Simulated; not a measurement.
## Is this Ti2Ge6Mo stable against decomposition?

Computed with DFT PBE, scalar-relativistic, plane waves, PAW. Settings: cutoff 420 eV, Γ-centred meshes spaced at most about 0.3 Å⁻¹, and about 0.25 Å⁻¹ or finer for metals (2π included), Gaussian smearing. No spin polarisation.

The zero of energy is the elements' standard structures at the same level; no fitted shifts are applied.

These are static total energies at zero pressure.

The competitors are the elements and 11 reference phases of this chemical system (from databases or known types, among them Ge2Mo, Ge3Mo5, GeMo3, Ti5Ge3, Ti5Ge4, Ti6Ge5, TiGe, TiGe2), relaxed at the same level; other known phases may be missing.

The candidate was reached from: Ti/Mo ordered on a cell of Ge2Mo.

```
CELL_PARAMETERS angstrom
-1.67344 1.67344 12.84088
1.67344 -1.67344 12.84088
1.67344 1.67344 -12.84088
ATOMIC_POSITIONS crystal
Ti 0.83489 0.83489 0.00000
Ti 0.16511 0.16511 0.00000
Ge 0.05285 0.05285 0.00000
Ge 0.72100 0.72100 0.00000
Ge 0.38941 0.38941 0.00000
Ge 0.94715 0.94715 0.00000
Ge 0.61059 0.61059 0.00000
Ge 0.27900 0.27900 0.00000
Mo 0.50000 0.50000 0.00000
```

**Question.** Into what would it decompose?

**Answer.** Its formation energy is -0.232 eV/atom. The lowest competing mixture at this composition is this:

```json
{"phase": "Ge2Mo", "space group": "Pnma (No. 62)", "source": "Materials Project", "share of atoms": "0.3333", "ΔE_f (eV/atom)": "-0.162"}
{"phase": "TiGe2", "space group": "Fddd (No. 70)", "source": "COD", "share of atoms": "0.6667", "ΔE_f (eV/atom)": "-0.424"}
```

The mixture lies at -0.337 eV/atom, and the candidate lies 105 meV/atom above it (104 meV/atom from unrounded values). The candidate matches no cell in the subsets of the Crystallography Open Database and the Materials Project at hand. It is metastable at best. Whether it is a true minimum wasn't tested by phonons.
